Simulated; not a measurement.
One stationary structure of Co. Method: PBE (plane waves to 420 eV, PAW, scalar-relativistic).

```
CELL_PARAMETERS angstrom
      2.49398     0.00000     0.00000
     -1.24699     2.15985     0.00000
      0.00000     0.00000     8.08904
ATOMIC_POSITIONS crystal
  Co 0.00000 0.00000 0.00000
  Co 0.00000 0.00000 0.50000
  Co 0.33333 0.66667 0.25000
  Co 0.66667 0.33333 0.75000
```

Task: Determine the symmetry and give the standard cell with its independent sites.

Result: Space group P6₃/mmc (No. 194); a = b = 2.494 Å, c = 8.089 Å, α = β = 90.00°, γ = 120.00°

```csv
atom,site,symmetry,x,y,z
Co,2a,-3m.,0.0000,0.0000,0.0000
Co,2c,-6m2,0.3333,0.6667,0.2500
```

This is the AFLOW prototype A_hP4_194_ac (A3', as in La).

Task: Give the shortest distances between elements (the closest pairs, up to four, under 3.6 Å).

Result: Co–Co 2.48 Å.

```yaml
volume_per_atom: 10.89 Å³
density: 8.98 g/cm³
band_gap: zero (metallic)
Density of states at the Fermi level: about 0.92 states/eV/atom (0.05 eV Fermi–Dirac broadening, 21×21×6 k-mesh)
magnetic_moment: net 1.64 μB/atom, ferromagnetic
```

Spin state reached: ferromagnetic (net 1.64 μB/atom), from parallel starting moments; other spin orders were not run from this start.

The run could not lose the symmetry of its start; a randomly shaken copy of 8 atoms returns to this structure.

All atoms sit on sites fixed by symmetry, so only the cell could relax.

The relaxed structure here is a generated cell of Co: the first start was made by placing the elements on the sites of a structure type, and the end was not matched to a known phase here, so it may be hypothetical. A known form of Co has the same space group; whether the sites agree was not checked.
